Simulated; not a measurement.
A: BAs (zinc blende), a = 4.7679 Å, b = 4.7679 Å, c = 4.7679 Å, α = 90.00°, β = 90.00°, γ = 90.00°
B: Cu (fcc, Cu type), a = 3.5638 Å, b = 3.5638 Å, c = 3.5638 Å, α = 90.00°, β = 90.00°, γ = 90.00°
C: hypothetical Ag2S (anti-fluorite), a = b = c = 6.0899 Å, α = β = γ = 90.00°
D: K₂TiCl₆ (space group Fm-3m), a = b = c = 9.7325 Å, α = β = γ = 90.00°

Scan: energy against volume (even scaling of the relaxed cell, symmetry kept). One method and one kind of scan serve all of them; meshes and ranges differ. Ag2S was placed on the fluorite prototype; in this space group it isn't among the measured cells at hand, so it is a hypothetical phase, unless it forms under other conditions; the measured ambient cells at hand have space group No. 14. All were relaxed with their symmetry unable to fall. At this level the bands of Ag2S touch or barely overlap. Cu is run without spin polarisation. K2TiCl6 is run without spin polarisation.

Problem. Rank these by bulk modulus (fitted) (lowest first), as PBEsol (plane waves to 420 eV, PAW, scalar-relativistic) gives it.

Solution. D (15.2 GPa), C (82.1 GPa), A (140 GPa), B (168 GPa)

(Under strain, the slope of the energy per volume gives the stress and its curvature an elastic modulus.)
